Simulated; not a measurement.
Question: Monolayer Sb (P-42_1m in the vacuum cell, 6 atoms; pentagonal layer of the penta-graphene type: two Sb with 4 neighbours in a distorted tetrahedron, four Sb with 3) is relaxed with plane-wave PAW r²SCAN+D4. What in-plane lattice and thickness result?

Answer: a = 6.461 Å; 3.14 Å between the outermost nuclei.

Electronic character: metallic. Work function: 4.03 eV.

The layer was typed in or built on a layer type; whether it exists free-standing was not checked. The r²SCAN+D4 relaxation kept the symmetry of its start; whether a distortion lowers the energy is not shown. Scalar-relativistic: spin–orbit coupling is off unless named, which matters more the heavier the elements.

Potentials: the later of the program's two PAW sets.
